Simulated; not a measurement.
Values for one crystal, relaxed and computed with PBEsol in a plane-wave PAW code; other levels are named.

| Quantity | Value |
|---|---|
| Volume per atom | 17.63 Å³ |
| Electronic character | metallic (no gap) |
| Mechanical stability | stable (all eigenvalues of C positive) |
| Formation energy from the elements (no fitted shifts) | -0.57 eV/atom |
| Gap with spin–orbit coupling | none (metallic) |
| Zone-centre stability | no imaginary mode at Γ |
| Pressure derivative B′ | 4.8 |

Question: Pick the material that matches.
A) Co2Si, Pnma (Co on 4c, Co on 4c, Si on 4c)
B) BaSi2, P-3m1 (Ba on 1a, Si on 2d)
C) YbSi2, P6/mmm (Yb on 1a, Si on 2d)
D) Si2Ru, MoSi2 or CaC2 type

Answer: C, YbSi2, P6/mmm (Yb on 1a, Si on 2d)

The first step of the workflow began from a Materials Project structure, measured or hypothetical; the Crystallography Open Database files this formula in space group No. 191, but the cells were not matched. Whether it is the stable phase at ambient conditions was not checked. The PBEsol relaxation kept the symmetry of its start. The run is not spin-polarised. The 4f shell is in the valence. No Hubbard U is applied. The references are the lowest solids computed at this level, not always the standard phases. Scalar-relativistic: spin–orbit coupling is off unless named, which matters more the heavier the elements.

Potentials: the later of the program's two PAW sets.
